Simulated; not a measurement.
Task: LaOF in space group R-3m (No. 166; La on 6c, O on 6c, F on 6c) is relaxed with DFT-PBEsol with PAW potentials. What lattice parameters of the conventional cell result?

Result: a = 4.013 Å, c = 20.069 Å.

Task: Give the free coordinates with the occupied sites.

Result: In one choice of origin and axes:

| atom | site | symmetry | x | y | z |
|---|---|---|---|---|---|
| La | 6c | 3m | 0.0000 | 0.0000 | 0.2582 |
| O | 6c | 3m | 0.0000 | 0.0000 | 0.3769 |
| F | 6c | 3m | 0.0000 | 0.0000 | 0.1290 |

Task: Is it a metal or does it have a gap at this level?

Result: A gap of 4.21 eV.

The first step of the workflow began from a Materials Project structure, measured or hypothetical; the Crystallography Open Database files this formula in space group No. 166, but the cells were not matched. Its standing as an ambient phase is unchecked. The PBEsol relaxation kept the symmetry of its start; its stability against distortions is not shown here. Scalar-relativistic: spin–orbit coupling is off unless named, which matters more the heavier the elements.

Potentials: the later of the program's two PAW sets.
